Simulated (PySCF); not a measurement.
## Data sheet of CH2N (SMILES C=[N], multiplicity 2)

```json
[
 {"quantity": "dipole moment", "value": "2.55 D", "level": "CAM-B3LYP/def2-TZVPD, PySCF", "conditions": "[1]"},
 {"quantity": "dipole moment", "value": "2.47 D", "level": "PBE/def2-TZVPD, PySCF", "conditions": "[1]"},
 {"quantity": "dipole moment", "value": "2.48 D", "level": "r2SCAN/def2-TZVPD, PySCF", "conditions": "[2]"},
 {"quantity": "mean static polarisability", "value": "20.2 bohr³", "level": "CAM-B3LYP/def2-TZVPD, PySCF", "conditions": "[1]"},
 {"quantity": "mean static polarisability", "value": "20.9 bohr³", "level": "PBE/def2-TZVPD, PySCF", "conditions": "[1]"},
 {"quantity": "mean static polarisability", "value": "20.2 bohr³", "level": "r2SCAN/def2-TZVPD, PySCF", "conditions": "[2]"}
]
```

[1] gas phase, geometry B3LYP-D3(BJ)/def2-TZVPD. [2] gas phase, geometry PBE0-D3(BJ)/def2-TZVPD.

Read each number with its level of theory.
